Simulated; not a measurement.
The relaxed structure here is a generated cell of Be: the first start was made by placing the elements on the sites of a structure type, and the end was not matched to a known phase here, so it may be hypothetical. Known forms of Be include space group No. 194.

A relaxed structure of Be. Space group P6/mmm (No. 191). All values below come from r2SCAN (plane waves to 500 eV, PAW, scalar-relativistic).

Space group P6/mmm (No. 191); a = b = 4.298 Å, c = 2.008 Å, α = β = 90.00°, γ = 120.00°

```tsv
atom	site	symmetry	x	y	z
Be	3g	mmm	0.5000	0.5000	0.5000
```

```json
{
  "volume_per_atom": "10.71 Å³",
  "band_gap": "zero (metallic)",
  "Density of states at the Fermi level": "about 0.23 states/eV/atom (0.05 eV Fermi–Dirac broadening, 13×13×23 k-mesh)",
  "shortest_distances": "Be–Be 2.01 Å",
  "k-mesh": "13×13×23"
}
```

Band energies at high-symmetry points (eV from the Fermi level; labels of this space group; no spin-orbit coupling), from −5 eV up to 1.0 eV:

```csv
point,energies
Γ,-1.43 -1.43
M,-3.56 -2.41
K,–
A,-4.55 0.26
L,-2.85 -1.18
H,-1.98 -1.98
```

No spin polarisation in the result.

The run could not lower the symmetry of its start; a shaken copy of this end point relaxes with r2SCAN to P6₃/mmc (No. 194), 0.94 eV/atom lower.
